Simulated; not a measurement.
The relaxed structure here is a generated cell of Si2W: the first start was made by placing the elements on the sites of a structure type, and the end was not matched to a known phase here, so it may be hypothetical. Known forms of Si2W include space group No. 139.

One stationary structure of Si2W. Space group P4₂/mnm (No. 136). Level of theory: r2SCAN (plane waves to 500 eV, PAW, scalar-relativistic).

```cif
data_Si4W2
_chemical_formula_sum 'W2 Si4'
_space_group_name_H-M_alt 'P42/mnm'
_space_group_IT_number 136
_space_group_name_Hall '-P 4n 2n'
_cell_length_a 6.51201
_cell_length_b 6.51201
_cell_length_c 2.72489
_cell_angle_alpha 90.000
_cell_angle_beta 90.000
_cell_angle_gamma 90.000
loop_
_atom_site_label
_atom_site_type_symbol
_atom_site_symmetry_multiplicity
_atom_site_Wyckoff_symbol
_atom_site_fract_x
_atom_site_fract_y
_atom_site_fract_z
_atom_site_occupancy
W1 W 2 a 0.00000 0.00000 0.00000 1
Si1 Si 4 g 0.22890 0.22890 0.50000 1
```

```yaml
volume_per_atom: 19.26 Å³
density: 6.90 g/cm³
band_gap: zero (metallic)
Density of states at the Fermi level: about 0.66 states/eV/atom (0.05 eV Fermi–Dirac broadening, 7×7×17 k-mesh)
shortest_distances: Si–W 2.50 Å; W–W 2.72 Å; Si–Si 2.72 Å
k-mesh: 7×7×17
```

Band energies at high-symmetry points (eV from the Fermi level; labels of this space group; no spin-orbit coupling), from −5 eV up to 2.5 eV:

```
point                                                                 energies
-----  -----------------------------------------------------------------------
Γ                      -4.35 -3.04 -3.04 -2.79 -2.72 -1.49 1.68 1.68 2.09 2.09
X            -3.81 -3.81 -3.08 -3.08 -2.16 -2.16 1.64 1.64 1.70 1.70 2.09 2.09
M                    -3.30 -3.30 -2.79 -2.79 -1.91 -1.91 -0.60 -0.60 1.67 1.67
Z      -4.51 -4.51 -4.18 -4.18 -1.92 -1.92 -1.61 -1.61 -1.21 -1.21 -1.16 -1.16
R          -3.58 -3.58 -3.12 -3.12 -2.37 -2.37 -0.66 -0.66 0.24 0.24 2.05 2.05
A                  -4.80 -4.80 -1.72 -1.72 -1.61 -1.61 -0.90 -0.90 -0.54 -0.54
```

No spin polarisation in the result.

The run could not lower the symmetry of its start; a shaken copy of this end point relaxes with r2SCAN to C2/m (No. 12), 0.40 eV/atom lower.
